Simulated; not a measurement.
InAs in space group P6_3mc (No. 186; In on 2a, In on 2b, As on 2a, As on 2b) under volume change, PBE in a plane-wave PAW code, shape and atoms relaxed at each volume.

```csv
V (Å³/atom),E − E(relaxed) (meV/atom),P (GPa)
26.925,43.4,5.71
27.813,___,___
28.700,4.3,1.59
29.588,0.0,0.00
30.476,3.8,-1.33
31.363,14.4,-2.45
32.251,___,___
```

### Question
Fill in the missing entries.

### Answer

- 27.813, E − E(relaxed) (meV/atom): 18.1
- 27.813, P (GPa): 3.47
- 32.251, E − E(relaxed) (meV/atom): 30.6
- 32.251, P (GPa): -3.38

### Question
What does a third-order Birch–Murnaghan fit give for V₀, B₀ and B′?

### Answer
V₀ = 29.59 Å³/atom, B₀ = 48.3 GPa, B′ = 4.8.

A made-up cell: these elements were put on the sites of a structure type; the Crystallography Open Database copy checked does not list it. It is not the phase usual at ambient conditions (space group No. 216). The PBE relaxation kept the symmetry of its start; its stability against distortions is not shown here.

Potentials: the later of the program's two PAW sets.
